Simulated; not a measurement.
A run. Input:

Input:
```yaml
crystal:
  lattice:
    - [3.5027929976, 0.0, 0.0]
    - [0.0, 3.5027929976, 0.0]
    - [0.0, 0.0, 7.9207822798]
  atoms:
    - { symbol: Nb, position: [0.0, 0.5, 0.745705654] }
    - { symbol: Nb, position: [0.5, 0.0, 0.254294346] }
    - { symbol: Si, position: [0.5, 0.5, 0.0] }
    - { symbol: Si, position: [0.0, 0.0, 0.0] }
    - { symbol: As, position: [0.5, 0.0, 0.6133010666] }
    - { symbol: As, position: [0.0, 0.5, 0.3866989334] }
kpoints:
  mp_grid: { grid: [12, 12, 5] }
  band_path:
    path:
      - [[0.0, 0.0, 0.0], [0.0, 0.5, 0.0], [0.5, 0.5, 0.0], [0.0, 0.0, 0.0], [0.0, 0.0, 0.5], [0.0, 0.5, 0.5], [0.5, 0.5, 0.5], [0.0, 0.0, 0.5]]  # Γ-X-M-Γ-Z-R-A-Z
      - [[0.0, 0.5, 0.0], [0.0, 0.5, 0.5]]  # X-R
      - [[0.5, 0.5, 0.0], [0.5, 0.5, 0.5]]  # M-A
    npoints: 12
hamiltonian:
  xc: r2scan
  pseudopotentials: { paw: { folder: ./paw }, kind: paw }
scf:
  n_extra_bands: 12
  convergence: { dr2_threshold: 0.0000000001 }
  occupations: { method: gaussian, width: 0.05 }
checkpoint: { write: metal.run }
output:
  forces: true
  stress: true
  eigenvalues: true
  cutoff_correction: 700 eV
  dos:
    e_range: [-15.0, 12.0]
    de: 0.05
    nscf_kmesh: { grid: [18, 18, 8] }
    projected: { site_lists: { cell: [As, Nb, Si] } }
```

Output (shortened):

```
Pseudopotential: Nb, paw, valence charge 13
Pseudopotential: Si, paw, valence charge 4
Pseudopotential: As, paw, valence charge 15
Functional definition: r2SCAN
Crystal: 6 atoms, lattice volume = 97.185 Å³
Basis set: ecut = 500 eV, 2445 PW (Γ), exchange–correlation on 108×108×240 points (64 copies of the dense FFT grid, shifted against one another)
Bands: 44, of which v1, the nominal top of the filled ones, is band 32 counted from 1 (31 counted from 0)
Symmetry: 16 space group operations
Space group: P4/nmm (ITA 129), of the structure as read, at distance tolerance 4.6e-5 Å
k-points: 84 of 720
SCF iter   1: F=—  HF=-20140.823864 eV  |F-HF|=—  |Δ(HF+E_count)|=         —  Δρ=6.26e-2  dr2=1.99e1  dr2_τ=1.25e-1  ethr=3.10e-3  ⟨swp⟩=6.2  Hψ=16144  notcnv=0  defer=11
preconditioner: auto → Kerker (q_TF=auto, 2.545 Å⁻¹)
SCF iter   2: F=—  HF=-20139.377938 eV  |F-HF|=—  |Δ(HF+E_count)|=    1.45e0  Δρ=3.81e-2  dr2=8.23e0  dr2_τ=5.13e-2  ethr=3.10e-3  ⟨swp⟩=3.0  Hψ=6140  notcnv=0  defer=442
preconditioner: auto → Resta (q_TF=auto, 2.545 Å⁻¹)
SCF iter   3: F=—  HF=-20138.477280 eV  |F-HF|=—  |Δ(HF+E_count)|=   9.01e-1  Δρ=1.01e-2  dr2=1.08e-1  dr2_τ=3.97e-2  ethr=3.10e-3  ⟨swp⟩=3.6  Hψ=6551  notcnv=0  defer=449
SCF iter   4: F=—  HF=-20138.488871 eV  |F-HF|=—  |Δ(HF+E_count)|=   1.16e-2  Δρ=4.24e-3  dr2=1.44e-2  dr2_τ=5.75e-4  ethr=1.69e-4  ⟨swp⟩=2.7  Hψ=7491  notcnv=0  defer=451
SCF iter   5: F=—  HF=-20138.495874 eV  |F-HF|=—  |Δ(HF+E_count)|=   7.00e-3  Δρ=8.78e-4  dr2=1.13e-3  dr2_τ=3.14e-5  ethr=2.26e-5  ⟨swp⟩=2.0  Hψ=4971  notcnv=0  defer=451
SCF iter   6: F=—  HF=-20138.496209 eV  |F-HF|=—  |Δ(HF+E_count)|=   3.35e-4  Δρ=2.78e-4  dr2=1.53e-4  dr2_τ=9.79e-6  ethr=1.77e-6  ⟨swp⟩=3.0  Hψ=5882  notcnv=0  defer=451
SCF iter   7: F=—  HF=-20138.496195 eV  |F-HF|=—  |Δ(HF+E_count)|=   1.36e-5  Δρ=1.06e-4  dr2=1.70e-5  dr2_τ=8.72e-7  ethr=2.39e-7  ⟨swp⟩=2.0  Hψ=5765  notcnv=0  defer=451
SCF iter   8: F=—  HF=-20138.496189 eV  |F-HF|=—  |Δ(HF+E_count)|=   6.11e-6  Δρ=3.35e-5  dr2=1.21e-6  dr2_τ=5.23e-8  ethr=2.66e-8  ⟨swp⟩=2.0  Hψ=5741  notcnv=0  defer=451
SCF iter  12: F=-20138.496189 eV  HF=-20138.496189 eV  |F-HF|=0.00e0  |Δ(HF+E_count)|=  2.55e-11  Δρ=8.39e-8  dr2=3.32e-12  dr2_τ=1.59e-13  ethr=1.00e-12  ⟨swp⟩=11.1  Hψ=18116  notcnv=0
SCF 1 converged in 12 iterations: F = -20138.496189 eV  dr2 = 3.32e-12
NSCF: frozen V_eff on 111 k-points
NSCF: frozen V_eff on 275 k-points
SCF converged after 12 iterations
Free energy (F): -20138.496189 eV
Harris-Foulkes:  -20138.496189 eV  (|F-HF|=0.00e0)
Internal energy: -20138.495782 eV  (E = F + TS)
E sigma→0 (E₀):  -20138.495986 eV
Entropy (-TS):   -0.000407 eV (-0.068 meV/atom)
Estimated correction to a cutoff of 700 eV: -0.008608 eV
Fermi energy:    14.743684 eV
--- Per-component energies (eV) ---
  E_band       = -554.080392
  E_kinetic    = 1027.911218
  E_local      = -6142.473588  (includes V_loc(G=0)·N_el)
  E_nonlocal   = -553.512931
  E_hartree    = 3136.844536
  E_xc         = -561.588816
  E_vxc        = -709.472976  (∫ρ·V_xc dr)
  E_paw        = -11285.503400  (= ΣΔE_a)
  E_vpaw       = -490.414340  (= ΣTr[D̂ρ^β])
  E_aug_tail   = 0.000115  (compensation charges beyond the density's cutoff)
  E_vtau       = 40.193047  (kinetic-family band-sum trace: ∫τ·v_τ [+ j·A + Jᵃ·Aᵃ] dr)
  E_ewald      = -5756.720401
  E_core_change = -3.452515  (= ΣΔE_core)
  E_smearing   = -0.000407  (= −TS)
  E_closure    =  0.000000  (closes the sum)
  Σ components = -20138.496189   (vs F -20138.496189, Δ=0.00e0)
  [band-id]    e_kinetic+e_local+e_nonlocal+2·e_hartree+e_vxc+e_vpaw+e_augmentation_tail+e_vtau = -554.080382   (vs E_band -554.080392, Δ=9.36e-6)
--- Forces (eV/Å), atoms counted from 1 ---
  atom   1  Nb     0.00000000     0.00000000    -0.00028892
  atom   2  Nb     0.00000000     0.00000000     0.00028892
  atom   3  Si     0.00000000     0.00000000     0.00000000
  atom   4  Si     0.00000000     0.00000000     0.00000000
  atom   5  As     0.00000000     0.00000000     0.00010589
  atom   6  As     0.00000000     0.00000000    -0.00010589
  max |Σ_I F_I| component: 0.0 eV/Å
--- Stress (GPa, compression-positive) ---
        0.001407       0.000000       0.000000
        0.000000       0.001407       0.000000
        0.000000       0.000000      -0.001857
  P = ⅓ Tr σ = 0.0003 GPa (0.003 kbar)
--- Band table (eV; the first three rows and the last of 84) ---
  k-point 0: bands = ["-42.2377", "-42.2369", "-21.8188", "-21.8176", "-21.8147", "-21.8147", "-21.8070", "-21.8017", "-21.8003", "-21.7981", "-21.7981", "-21.7958", "-17.6685", "-17.6251", "-17.5797", "-17.5797", "-17.5747", "-17.5747", "0.3873", "2.2766", …
  k-point 1: bands = ["-42.2377", "-42.2370", "-21.8188", "-21.8176", "-21.8147", "-21.8147", "-21.8070", "-21.8017", "-21.8003", "-21.7981", "-21.7981", "-21.7959", "-17.6646", "-17.6291", "-17.5793", "-17.5793", "-17.5750", "-17.5750", "0.4689", "1.9678", …
  k-point 2: bands = ["-42.2375", "-42.2372", "-21.8189", "-21.8176", "-21.8147", "-21.8147", "-21.8070", "-21.8017", "-21.8003", "-21.7981", "-21.7981", "-21.7959", "-17.6545", "-17.6392", "-17.5785", "-17.5785", "-17.5759", "-17.5759", "0.6558", "1.5430", …
  k-point 83: bands = ["-42.2166", "-42.2166", "-21.8206", "-21.8206", "-21.8182", "-21.8182", "-21.8019", "-21.8019", "-21.7996", "-21.7996", "-21.7896", "-21.7896", "-17.7244", "-17.7244", "-17.7208", "-17.7208", "-17.5966", "-17.5966", "3.5230", "3.5230", …
```

Cost: very roughly 4 core-minutes on shared cores.

The first step of the workflow began from a Materials Project structure, measured or hypothetical; the Crystallography Open Database files this formula in space group No. 129, but the cells were not matched. Its standing as an ambient phase is unchecked. Symmetry was held in the r²SCAN relaxation; its stability against distortions is not shown here. No spin polarisation was allowed. Scalar-relativistic: spin–orbit coupling is off unless named, which matters more the heavier the elements.

Potentials: the earlier of the program's two PAW sets. The files were generated under PBE; for other functionals the program regenerates the frozen cores, and for LDA and PBEsol the local potential too.

The program is a plane-wave DFT code.
